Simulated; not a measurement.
**RaS (WC-type structure)**

Method: PBEsol, scalar-relativistic; no spin polarisation; PAW, 600 eV, 6×6×6 k-mesh; PAW files: the program's generated set soft_2.

```
Ra S
1.0
     4.41532    0.00000    0.00000
    -2.20766    3.82378    0.00000
     0.00000    0.00000    4.02464
Ra S
1 1
Cartesian
  0.0000 0.0000 0.0000
  2.2077 1.2746 2.0123
```

This is a trial structure: the heavier alkaline earths' oxides and chalcogenides take the rock-salt structure.

Masses typed (u): Ra 226.0.

(1) What is the high-frequency dielectric tensor ε∞ (density-functional perturbation theory, local fields included)?

(2) What is the static dielectric tensor, the lattice's part included?

(3) Give the Born effective charges (a third of the trace, site by site).

(4) Where do the optical modes lie for q → 0 along (0.00, 0.00, 1.00), with the long-range field?

(5) Where do the optical modes lie for q → 0 along (0.00, 1.00, 0.00), with the long-range field?

Answers:

(1) 
```
4.79 0.00 0.00
0.00 4.79 0.00
0.00 0.00 5.66
```

(2) 
```
10.59  0.00  0.00
 0.00 10.59  0.00
 0.00  0.00 17.46
```

(3) Ra 2.55; S -2.55 e.

(4) 155 (×2), 247 cm⁻¹.

(5) 141, 155, 231 cm⁻¹.

The principal values of ε∞, 4.79, 5.66, give refractive indices of 2.19, 2.38 below the gap, so the crystal is birefringent.

The mean Born charge of Ra is 2.55 against a formal +2. It exceeds the formal charge because moving the ion changes its mixing with the anions' p states, and electrons flow along the bond.

Semilocal functionals make the gap too small and so ε∞ somewhat too large. No spin–orbit coupling, a notable omission for heavy elements. The program warned that the mesh may be too coarse for the response to a field.

Timing: the PBEsol phonon run behind this took 3.9 min on 4 threads (processor not recorded). The program was a development build.
